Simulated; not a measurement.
HfSO:
```cif
data_Hf4O4S4
_chemical_formula_sum 'Hf4 S4 O4'
_space_group_name_H-M_alt 'P 1'
_space_group_IT_number 1
_cell_length_a 5.68103
_cell_length_b 5.68103
_cell_length_c 5.68103
_cell_angle_alpha 90.000
_cell_angle_beta 90.000
_cell_angle_gamma 90.000
loop_
_space_group_symop_operation_xyz
  'x, y, z'
loop_
_atom_site_label
_atom_site_type_symbol
_atom_site_fract_x
_atom_site_fract_y
_atom_site_fract_z
_atom_site_occupancy
Hf1 Hf 0.67994 0.82006 0.17994 1
Hf2 Hf 0.82006 0.17994 0.67994 1
Hf3 Hf 0.17994 0.67994 0.82006 1
Hf4 Hf 0.32006 0.32006 0.32006 1
S1 S 0.91880 0.41880 0.08120 1
S2 S 0.58120 0.58120 0.58120 1
S3 S 0.41880 0.08120 0.91880 1
S4 S 0.08120 0.91880 0.41880 1
O1 O 0.40480 0.59520 0.09520 1
O2 O 0.09520 0.40480 0.59520 1
O3 O 0.90480 0.90480 0.90480 1
O4 O 0.59520 0.09520 0.40480 1
```

Relaxed with r²SCAN.

**Question.** Decompose the optical modes at the zone centre into irreducible representations, and say which are infrared and Raman allowed.

**Answer.** Point group 23: Γ_opt = 3A + 3E + 8T. Infrared: T. Raman: A, E, T.

**Question.** Assign frequencies (DFPT, DFT-r²SCAN with PAW potentials; without the LO–TO term).

**Answer.** E 108, A 123, T 133, T 196, T 237, T 250, A 256, E 259, T 280, A 319, T 366, E 514, T 525, T 597 cm⁻¹.

Space group P2_13. The workflow started from a Materials Project entry (that database holds measured and hypothetical structures alike); the Crystallography Open Database copy checked does not list it. Its standing as an ambient phase is unchecked. The cell was relaxed with r²SCAN under the symmetry of its start; phonons on a q-mesh show no instability. No spin polarisation was allowed. Scalar-relativistic: spin–orbit coupling is off unless named, which matters more the heavier the elements.

Potentials: the earlier of the program's two PAW sets.
